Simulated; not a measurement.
Bi2Te3 (R-3m), relaxed and computed with several functionals (plane waves, PAW).

```csv
functional,a (Å),c (Å),V (Å³/atom),gap (eV),ΔH_f (eV/atom),B₀ by P(V) fit (GPa),electron conductivity mass (mₑ)
PBE+D3(BJ),___,___,___,___,___,___,___
LDA,4.354,29.870,32.69,0.15,-0.21,37.9,0.069
r²SCAN+D4,4.402,31.602,35.35,0.74,-0.27,23.4,0.13
```

Q: What belongs in the gaps?

A: 
- PBE+D3(BJ), a (Å): 4.387
- PBE+D3(BJ), c (Å): 30.286
- PBE+D3(BJ), V (Å³/atom): 33.66
- PBE+D3(BJ), gap (eV): 0.27
- PBE+D3(BJ), ΔH_f (eV/atom): -0.23
- PBE+D3(BJ), B₀ by P(V) fit (GPa): 34.4
- PBE+D3(BJ), electron conductivity mass (mₑ): 0.085

Bi2Te3 (Bi on 6c, Te on 6c, Te on 3a) is built of weakly bound layers. LDA was run without a dispersion correction: it binds the layers, but does not describe dispersion itself. All cells were relaxed under the symmetry of their starts (and spin orders); stability against distortions was not tested throughout. Scalar-relativistic: spin–orbit coupling is off. In Bi2Te3 it inverts the bands at Γ, so these gaps and electron masses are not those of the real material.

Potentials: the earlier of the program's two PAW sets. The files were generated under PBE; for other functionals the program regenerates the frozen cores, and for LDA and PBEsol the local potential too.

The program is a plane-wave DFT code.

Formation energies count from the lowest solids of the elements computed at the same level, not from gases.
